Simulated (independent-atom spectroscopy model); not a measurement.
**Microprobe k-ratios of WS₂**

Material: WS₂, density 7.5 g/cm³ (nominal value). Simulated microprobe data: single-scattering Monte Carlo (8000 tracks, Dirac elastic cross sections, Joy-Luo stopping), k-ratios against notional pure-element standards, absorption on the way out, no fluorescence or Coster-Kronig feeding. H to Be give no line.

Input settings:

```yaml
task: "epma"
elements: ["W", "S"]
counts: [1, 2]
density: 7.5   # g/cm^3
beam_energy: 25.0   # keV
take_off_angle: 52.5   # deg
```

Beam 25 keV at normal incidence, take-off angle 52.5°.

| line | mass share (%) | k-ratio | k / mass fraction | escaping fraction | mean depth (nm) |
| --- | --- | --- | --- | --- | --- |
| W Lα | 74.1 | 0.672 | 0.91 | 0.95 | 430 |
| S Kα | 25.9 | 0.135 | 0.52 | 0.38 | 550 |

Run: 1.1 s of CPU time on 1 thread of Intel(R) Xeon(R) Processor @ 2.60GHz (shared host), peak memory 0.87 GiB. The time includes the standards where they had not yet been cached.
